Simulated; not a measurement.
Relaxed-ion elastic tensor of ZrTa (rock salt, space group No. 225) in GPa (Voigt order), PBEsol in a plane-wave PAW code; density 10.43 g/cm³, 21.66 Å³ per atom.

```json
[
 {"": "1", "1": "194", "2": "61.8", "3": "61.8", "4": "0.0", "5": "0.0", "6": "0.0"},
 {"": "2", "1": "61.8", "2": "194", "3": "61.8", "4": "0.0", "5": "0.0", "6": "0.0"},
 {"": "3", "1": "61.8", "2": "61.8", "3": "194", "4": "0.0", "5": "0.0", "6": "0.0"},
 {"": "4", "1": "0.0", "2": "0.0", "3": "0.0", "4": "-84.3", "5": "0.0", "6": "0.0"},
 {"": "5", "1": "0.0", "2": "0.0", "3": "0.0", "4": "0.0", "5": "-84.3", "6": "0.0"},
 {"": "6", "1": "0.0", "2": "0.0", "3": "0.0", "4": "0.0", "5": "0.0", "6": "-84.3"}
]
```

**Question.** Is the crystal mechanically stable?

**Answer.** No: the smallest eigenvalue of C is -84.3 GPa.

Space group Fm-3m (rock salt). The start of the workflow was typed in or built on a structure type; neither database checked (COD, Materials Project) lists it. Whether it is the stable phase at ambient conditions was not checked. The PBEsol relaxation kept the symmetry of its start. At this level the phase is mechanically unstable. The run is not spin-polarised. Its formation energy is positive at this level, so the cell may be metastable or incomplete. As this level gives no gap, shear constants depend on the k-mesh and smearing (Fermi–Dirac, 0.1 eV here). On the denser mesh and wider smearing of the elastic run this cell carries a stress of 0.4 GPa. Scalar-relativistic: spin–orbit coupling is off unless named, which matters more the heavier the elements.

Potentials: the earlier of the program's two PAW sets. The files were generated under PBE; for other functionals the program regenerates the frozen cores, and for LDA and PBEsol the local potential too.
